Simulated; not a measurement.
ZnO (rock salt, Fm-3m), a = 4.267 Å, b = 4.267 Å, c = 4.267 Å, α = 90.00°, β = 90.00°, γ = 90.00°; the cell used has 2 atoms.

Relaxed with r²SCAN. The unnamed program at the r²SCAN level (PAW) gives a gap of 1.57 eV.

Task: What gap does HSE06 give on the same cell (PAW)?

Result: 2.74 eV, 1.17 eV more. The hybrid was solved on a coarser mesh and at special points; its gap is the smallest among all of these.

```tsv
k	v1 r²SCAN	c1 r²SCAN	v1 HSE06	c1 HSE06
Γ	-1.44	1.57	-1.22	2.74
X	-2.89	5.07	[?]	[?]
L	0.00	6.20	[?]	[?]
W	-2.10	7.72	[?]	[?]
K	-1.49	6.93	[?]	[?]
```

Task: Top valence (v1) and lowest conduction level (c1) in eV from each method's valence maximum (which need not be a listed point): supply the withheld HSE06 values.

Result: 
- X, v1 HSE06: -2.79
- X, c1 HSE06: 6.44
- L, v1 HSE06: 0.00
- L, c1 HSE06: 7.29
- W, v1 HSE06: -2.27
- W, c1 HSE06: 9.21
- K, v1 HSE06: -1.54
- K, c1 HSE06: 8.34

Cost on shared cores: the r²SCAN run (SCF on a 11×11×11 mesh, then bands and DOS) very roughly 6 core-seconds, the HSE06 run (SCF on 8×8×8, then a few points) roughly 40 core-seconds; the tasks are unlike.

This is a known high-pressure phase of the composition, computed here at zero pressure and temperature. Symmetry was held in the r²SCAN relaxation; phonons on a q-mesh show no instability.

Potentials: the later of the program's two PAW sets.
